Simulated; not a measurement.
In DFT-r²SCAN with PAW potentials, WC in the rock salt structure (Fm-3m) relaxes to a = 4.365 Å. C has 6 nearest neighbours from 2.18 Å (octahedral). Its formation energy from the elements is 0.31 eV/atom, with no fitted shifts.

Electronic character: metallic (no gap). Gap from r²SCAN with spin–orbit coupling: none (metallic).

The bulk modulus is 382 GPa. The relaxed-ion elastic constants in GPa are C11 = 769, C12 = 188, C44 = 130. The elastic constants imply a Debye temperature near 517 K. The highest mode at Γ lies at 372 cm⁻¹. Bader charges are W +1.73, C -1.73 e.

The workflow started from a Materials Project entry (that database holds measured and hypothetical structures alike); the Crystallography Open Database copy checked does not list it. It is not the phase usual at ambient conditions (space group No. 187). The cell was relaxed with r²SCAN under the symmetry of its start; of distortions, only those at the zone centre were tested. No spin polarisation was allowed. Its formation energy is positive at this level, so the cell may be metastable or incomplete. As this level gives no gap, shear constants depend on the k-mesh and smearing (Fermi–Dirac, 0.1 eV here). As this level gives no gap, phonon frequencies hold no LO–TO term and depend on the k-mesh and smearing (Fermi–Dirac, 0.1 eV here). The references are the lowest solids computed at this level, not always the standard phases. Spin–orbit coupling is left out wherever it is not named.

Potentials: the later of the program's two PAW sets.
